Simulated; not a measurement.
Question: Monolayer TiAs4Si2 (MA2Z4 (octahedral core, outer Z over the far inner Z)-type, P-3m1 in the vacuum cell, 7 atoms) is relaxed with r²SCAN+D4 in a plane-wave PAW code. What in-plane lattice and thickness result?

Answer: a = 3.673 Å; 9.63 Å between the outermost nuclei.

Electronic character: metallic. Work function: 4.76 eV. Gap with spin–orbit coupling: none. Bader charges: As -1.20 to -0.89, Si +1.33, Ti +1.52 e.

The layer was typed in or built on a layer type; whether it exists free-standing was not checked. The r²SCAN+D4 relaxation kept the symmetry of its start; whether a distortion lowers the energy is not shown. The run is not spin-polarised. Spin–orbit coupling is left out wherever it is not named.

Potentials: the later of the program's two PAW sets.
